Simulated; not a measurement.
Computed frozen-phonon scan: Cu3Au (Cu3Au type)

Starting cell, Cu3Au (Cu3Au type):

```
Cu3Au
1.0
    7.56101     0.00000     0.00000
    3.78050     3.78050     0.00000
    0.00000     0.00000     3.78050
Cu Au
6 2
Direct
  0.75000   0.50000   0.50000
  0.25000   0.50000   0.50000
  0.00000   0.50000   0.00000
  0.50000   0.50000   0.00000
  0.25000   0.00000   0.50000
  0.75000   0.00000   0.50000
  0.00000   0.00000   0.00000
  0.50000   0.00000   0.00000
```

A phonon eigenvector at M = (0.5, 0.5, 0.0) is frozen into this cell: atom i moves by Q times the vector below, so Q is the largest atomic displacement, in Å. The cell is held. (q is in reciprocal vectors of the primitive cell; the cell shown is doubled to hold the pattern.)

| atom | x | y | z |
|---|---|---|---|
| Cu1 | 1.000 | 0.000 | 0.000 |
| Cu2 | -1.000 | 0.000 | 0.000 |
| Cu5 | 0.000 | -1.000 | 0.000 |
| Cu6 | 0.000 | 1.000 | 0.000 |

Atoms not listed stay in place.

These are PBE (plane waves to 420 eV, PAW, scalar-relativistic) values and carry that method's errors. k mesh 12×12×12 (Γ-centred), Fermi-Dirac smearing 0.05 eV. The energy includes the smearing's −TS. With partly filled bands, energies and forces of such displacements shift with the k mesh and the smearing. Cu3Au is run without spin polarisation. Cu3Au was relaxed with its symmetry unable to fall. Spin-orbit coupling is left out, though Au is heavy. ΔE is measured from the undisplaced structure.

```json
[
 {"Q (Å)": "-0.100", "ΔE (meV/cell)": "30.1", "−dE/dQ from forces (eV/Å)": "0.604"},
 {"Q (Å)": "-0.083", "ΔE (meV/cell)": "20.9", "−dE/dQ from forces (eV/Å)": "0.502"},
 {"Q (Å)": "-0.067", "ΔE (meV/cell)": "13.4", "−dE/dQ from forces (eV/Å)": "0.401"},
 {"Q (Å)": "-0.050", "ΔE (meV/cell)": "7.5", "−dE/dQ from forces (eV/Å)": "0.300"},
 {"Q (Å)": "-0.033", "ΔE (meV/cell)": "3.3", "−dE/dQ from forces (eV/Å)": "0.200"},
 {"Q (Å)": "-0.017", "ΔE (meV/cell)": "0.8", "−dE/dQ from forces (eV/Å)": "0.100"},
 {"Q (Å)": "0.000", "ΔE (meV/cell)": "0.0", "−dE/dQ from forces (eV/Å)": "0.000"},
 {"Q (Å)": "0.017", "ΔE (meV/cell)": "0.8", "−dE/dQ from forces (eV/Å)": "-0.100"},
 {"Q (Å)": "0.033", "ΔE (meV/cell)": "3.3", "−dE/dQ from forces (eV/Å)": "-0.200"},
 {"Q (Å)": "0.050", "ΔE (meV/cell)": "7.5", "−dE/dQ from forces (eV/Å)": "-0.300"},
 {"Q (Å)": "0.067", "ΔE (meV/cell)": "13.4", "−dE/dQ from forces (eV/Å)": "-0.401"},
 {"Q (Å)": "0.083", "ΔE (meV/cell)": "20.9", "−dE/dQ from forces (eV/Å)": "-0.502"},
 {"Q (Å)": "0.100", "ΔE (meV/cell)": "30.1", "−dE/dQ from forces (eV/Å)": "-0.604"}
]
```

Summary:

- Energy at Q = 0.100 Å = 30.1 meV/cell
- Space group of the distorted cell = P4/mbm (No. 127), lowered from Pm-3m
- Symmetry of the curve = even: the same for both signs
- Shape of the curve = a single well with its minimum at or next to zero displacement
- Harmonic wavenumber from the curvature (finite differences) = 80 cm⁻¹
- Wavenumber by perturbation theory (DFPT, on another k mesh) = 80 cm⁻¹

(For displaced atoms, the force is minus the slope of the energy, and its curvature is a force constant, which sets phonon frequencies.)
